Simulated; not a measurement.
SnS in space group Cmcm (No. 63; Sn on 4c, S on 4c) at seven volumes, PBE in a plane-wave PAW code, shape and atoms relaxed at each. One row is withheld.

| V (Å³/atom) | P (GPa) |
|---|---|
| 22.831 | 3.60 |
| 23.584 | 2.04 |
| 24.337 | 0.85 |
| 25.089 | 0.00 |
| 25.842 | -0.57 |
| 26.595 | ? |
| 27.347 | -0.99 |

Task: Fit the shown pressures and predict the withheld one.

Result: P = (3/2)B₀(x^(7/2) − x^(5/2))[1 + (3/4)(B′ − 4)(x − 1)] with x = (V₀/V)^(2/3). Least squares on the six rows gives V₀ = 25.104 Å³/atom, B₀ = 22.1 GPa, B′ = 12.78. At V = 26.595, x = 0.9623 and P = -0.85 GPa. The run itself gave -0.87 GPa.

The workflow started from a Materials Project entry (that database holds measured and hypothetical structures alike); the Crystallography Open Database files this formula in space group No. 63, but the cells were not matched. It is not the phase usual at ambient conditions (space group No. 62). The cell was relaxed with PBE under the symmetry of its start; whether a distortion lowers the energy is not shown. A crystal of weakly bound layers computed without a dispersion correction: the cell and the soft elastic constants depend strongly on that. Scalar-relativistic: spin–orbit coupling is off unless named, which matters more the heavier the elements.

Potentials: the later of the program's two PAW sets.
